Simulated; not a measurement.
Given:

SrSnO3:
```
CELL_PARAMETERS angstrom
      4.05454     0.00000     0.00000
      0.00000     4.05454     0.00000
      0.00000     0.00000     4.05454
ATOMIC_POSITIONS crystal
  Sr 0.00000 0.00000 0.00000
  Sn 0.50000 0.50000 0.50000
  O  0.00000 0.50000 0.50000
  O  0.50000 0.50000 0.00000
  O  0.50000 0.00000 0.50000
```

This is the HSE06-relaxed structure.

### Question
All from plane-wave PAW HSE06, unless another level is named. Predict the band gap.

### Answer
3.21 eV (indirect).

### Question
Next, the smallest direct gap on the standard path?

### Answer
4.03 eV.

### Question
Predict the valence-band maximum.

### Answer
at R.

### Question
What about the conduction-band minimum?

### Answer
at Γ.

Space group Pm-3m (cubic perovskite). The cell is a constructed one: a structure type filled with these elements; the Crystallography Open Database files this formula in space group No. 221, but the cells were not matched. Its standing as an ambient phase is unchecked. Symmetry was held in the HSE06 relaxation; its stability against distortions is not shown here. The hybrid was solved on a coarse mesh, the path and, where they were found, the r²SCAN edge points; its band edges are the extreme levels among these. Spin–orbit coupling is left out wherever it is not named.

Potentials: the later of the program's two PAW sets.
